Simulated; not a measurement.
Consider the following.

Rb$_{2}$NaFeF$_{6}$:
```
CELL_PARAMETERS angstrom
      0.00000     4.21921     4.21921
      4.21921     0.00000     4.21921
      4.21921     4.21921     0.00000
ATOMIC_POSITIONS crystal
  Rb 0.75000 0.75000 0.75000
  Rb 0.25000 0.25000 0.25000
  Na 0.50000 0.50000 0.50000
  Fe 0.00000 0.00000 0.00000
  F  0.76954 0.23046 0.76954
  F  0.23046 0.76954 0.23046
  F  0.76954 0.23046 0.23046
  F  0.23046 0.76954 0.76954
  F  0.76954 0.76954 0.23046
  F  0.23046 0.23046 0.76954
```
The run is spin-polarised.

This is the r²SCAN-relaxed structure.

Task: All from r²SCAN in a plane-wave PAW code, unless another level is named. Predict the Bader charges.

Result: Rb +0.91, Na +0.90, Fe +2.07, F -0.80 e.

Space group Fm-3m. The first step of the workflow began from a Materials Project structure, measured or hypothetical; the Crystallography Open Database files this formula in space group No. 225, but the cells were not matched. Its standing as an ambient phase is unchecked. Symmetry was held in the r²SCAN relaxation; whether a distortion lowers the energy is not shown. Spin order of the final state: ferromagnetic, chosen from 3 collinear starts compared on coarse meshes (ties went to the first, and starts can fall back to one state), not a proven ground state. Other orbital occupations within this spin state were not tried. No Hubbard U is applied.

Potentials: the later of the program's two PAW sets.
